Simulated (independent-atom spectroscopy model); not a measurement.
**X-ray reflectivity of In / GaAs / Ta / HfN / Si**

Calculated: specular X-ray reflectivity by Parratt recursion with Névot-Croce roughness and Henke factors; no beam divergence or background; θ is the grazing angle of incidence, not 2θ. Photon energy 17479.3 eV; layers from the top.

```csv
layer,density (g/cm³),thickness (nm),roughness of its top (nm)
In,6.32,23.8,0.89
GaAs,5.15,12.4,0.18
Ta,15.93,5.67,0.25
HfN,13.12,1.76,0.59
Si,2.33,substrate,0.29
```

(θ (°), log₁₀ R): (0.060, -0.01), (0.070, -0.01), (0.080, -0.01), (0.090, -0.02), (0.100, -0.02), (0.110, -0.02), (0.120, -0.03), (0.130, -0.04), (0.140, -0.05), (0.150, -0.11), (0.160, -0.60), (0.170, -0.32), (0.180, -1.07), (0.190, -0.37), (0.200, -0.34), (0.210, -0.66), (0.220, -0.63), (0.230, -0.47), (0.240, -0.61), (0.250, -0.90), (0.260, -0.80), (0.270, -0.72), (0.280, -0.89), (0.290, -1.24), (0.300, -1.33), (0.310, -1.26), (0.320, -1.46), (0.330, -2.03), (0.340, -2.86), (0.350, -2.48), (0.360, -2.54), (0.370, -2.75), (0.380, -2.65), (0.390, -2.77), (0.400, -3.17), (0.410, -2.56), (0.420, -2.16), (0.430, -2.08), (0.440, -2.22), (0.450, -2.37), (0.460, -2.25), (0.470, -2.14), (0.480, -2.20), (0.490, -2.43), (0.500, -2.65), (0.510, -2.59), (0.520, -2.54), (0.530, -2.67), (0.540, -2.98), (0.550, -3.25), (0.560, -3.21), (0.570, -3.23), (0.580, -3.44), (0.590, -3.80), (0.600, -4.05), (0.610, -4.12), (0.620, -3.83), (0.630, -3.44), (0.640, -3.22), (0.650, -3.19)

The reflectivity stays below one half from 0.16° on. Away from its ends the grid shows 12 minima deeper than 0.02 in log₁₀ R, and log₁₀ R is -3.2 at 0.65°.
